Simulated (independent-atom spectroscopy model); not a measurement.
## NaMg₁₆Al₁₂: ion backscattering

Material: NaMg₁₆Al₁₂, density 2.055 g/cm³ (from a DFT-relaxed cell). Calculated for a thin film: kinematic factor at the mean atomic weight, Rutherford cross section in the laboratory frame with L'Ecuyer screening, area = atoms × cross section. Energy loss, isotope splitting and nuclear resonances are left out, resolution is ideal, and atoms about as light as the ion give no peak.

Conditions: 2.3 MeV ⁴He ions, scattering angle 160°.

| energy (keV) | assignment | relative intensity | kinematic factor | cross section (b/sr) |
| --- | --- | --- | --- | --- |
| 1162 | Na | 5.2 | 0.5053 | 0.119 |
| 1207 | Mg | 100.0 | 0.5247 | 0.142 |
| 1288 | Al | 88.9 | 0.5600 | 0.169 |

Question: How do the shares of the listed intensity compare with the atomic fractions?

Answer: Mg: 51.5 % of the intensity, 55.2 % of the atoms; Al: 45.8 % of the intensity, 41.4 % of the atoms; Na: 2.7 % of the intensity, 3.4 % of the atoms. The Rutherford cross section grows roughly as Z².
